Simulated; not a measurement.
BeS:
Space group P6₃mc (No. 186); a = b = 3.434 Å, c = 5.661 Å, α = β = 90.00°, γ = 120.00°

| atom | site | symmetry | x | y | z |
|---|---|---|---|---|---|
| Be | 2b | 3m. | 0.6667 | 0.3333 | 0.4995 |
| S | 2b | 3m. | 0.6667 | 0.3333 | 0.1255 |

Relaxed at zero pressure with r²SCAN in a plane-wave PAW code.

Task: The volume is lowered by 9 % and shape and atoms relax at that volume. What pressure results, and how do the axes share the change?

Result: 10.9 GPa; a -3.2 %, b -3.2 %, c -3.0 %; the energy rises by 41 meV/atom.

Task: The gap sampled on the k-mesh is 4.09 eV before. And after?

Result: 3.70 eV.

Task: Give the new structure.

Result: 
Space group P6₃mc (No. 186); a = b = 3.325 Å, c = 5.494 Å, α = β = 90.00°, γ = 120.00°

| atom | site | symmetry | x | y | z |
|---|---|---|---|---|---|
| Be | 2b | 3m. | 0.6667 | 0.3333 | 0.4991 |
| S | 2b | 3m. | 0.6667 | 0.3333 | 0.1259 |

The phase is kept; no other phase was compared at this pressure.

Space group P6_3mc (wurtzite). The start of the workflow was typed in or built on a structure type; neither database checked (COD, Materials Project) lists it. COD files the formula under space group No. 216, so this cell is another polymorph or a model. Whether it is the stable phase at ambient conditions was not checked. Symmetry was held in the r²SCAN relaxation; whether a distortion lowers the energy is not shown.

Potentials: the later of the program's two PAW sets.
